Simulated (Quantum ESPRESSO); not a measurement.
Field gradients of Cs₃RbCl₄ from a PBE PAW density (pw.x of a modified build of Quantum ESPRESSO, JTH datasets) with the all-electron reconstruction of Petrilli and co-workers, 25 Ha, k-mesh 3×3×3 through Γ:

```yaml
crystal:
  lattice:
    - [7.01310, 0.00000, 0.00000]
    - [0.00000, 7.01310, 0.00000]
    - [0.00000, 0.00000, 7.01310]
  atoms:
    - { symbol: Rb, position: [0.00000, 0.00000, 0.00000] }
    - { symbol: Cl, position: [0.50000, 0.00000, 0.00000] }
    - { symbol: Cs, position: [0.00000, 0.50000, 0.50000] }
    - { symbol: Cl, position: [0.50000, 0.50000, 0.50000] }
    - { symbol: Cs, position: [0.50000, 0.00000, 0.50000] }
    - { symbol: Cl, position: [0.00000, 0.00000, 0.50000] }
    - { symbol: Cs, position: [0.50000, 0.50000, 0.00000] }
    - { symbol: Cl, position: [0.00000, 0.50000, 0.00000] }
```
The cell was made here from a computed Materials Project entry: one of 4 Cs replaced by Rb, cell and atoms relaxed (PBE without dispersion, pw.x of Quantum ESPRESSO, symmetry kept). The parent is CsCl in Fm-3m; whether this form has been observed was not checked. The swapped cell is a model, not a known phase. Stability against distortions was not tested.

Vzz is the sum of three terms, each taken along its main axis: the smooth valence density, the ions (nucleus and frozen core) with the augmentation charges of all other spheres, and the all-electron minus smooth density in the atom's own sphere. The split hangs on the datasets.  Cores are frozen. Against all-electron runs on small test molecules, this scheme's |Vzz| missed by −3 to −9 % on Cl.

| site | smooth valence density | ions and other spheres | own sphere | Vzz (a.u.) |
|---|---|---|---|---|
| Cl1 (atoms 2, 6, 8) | -0.006 | 0.015 | … | … |

### Question
Fill in the missing entries.

### Answer

- Cl1 (atoms 2, 6, 8), own sphere: 0.107
- Cl1 (atoms 2, 6, 8), Vzz (a.u.): 0.115
